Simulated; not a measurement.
Here is the system:

LaN (rock salt)

```cif
data_La4N4
_chemical_formula_sum 'La4 N4'
_space_group_name_H-M_alt 'Fm-3m'
_space_group_IT_number 225
_space_group_name_Hall '-F 4 2 3'
_cell_length_a 5.25142
_cell_length_b 5.25142
_cell_length_c 5.25142
_cell_angle_alpha 90.000
_cell_angle_beta 90.000
_cell_angle_gamma 90.000
loop_
_atom_site_label
_atom_site_type_symbol
_atom_site_symmetry_multiplicity
_atom_site_Wyckoff_symbol
_atom_site_fract_x
_atom_site_fract_y
_atom_site_fract_z
_atom_site_occupancy
La1 La 4 b 0.50000 0.50000 0.50000 1
N1 N 4 a 0.00000 0.00000 0.00000 1
```
(The calculation used a cell of 2 atoms; values per cell refer to that cell.)

E(V) scan at fixed shape, V₀ the volume above. Symmetry pins the atoms to their sites.

Calculation: PBEsol (plane waves to 420 eV, PAW, scalar-relativistic). k mesh 15×15×15 (Γ-centred), Fermi-Dirac smearing 0.05 eV. E stands for the smeared free energy. Compression counts positive. At this level the bands of LaN touch or barely overlap. LaN is run without spin polarisation. LaN was relaxed with its symmetry unable to fall. The relaxation of LaN began in P3_121 and ended in this group. The zero of ΔE is the relaxed starting cell.

The scan covers V/V₀ from 0.940 to 1.060 in 11 points.

What pressure does the cell carry at V/V₀ = 0.940?

8.9 GPa.

What is ΔE at V/V₀ = 1.060?

24 meV/atom.

What is ΔE at V/V₀ = 0.940?

29 meV/atom.

(Under strain, the slope of the energy per volume gives the stress and its curvature an elastic modulus.)
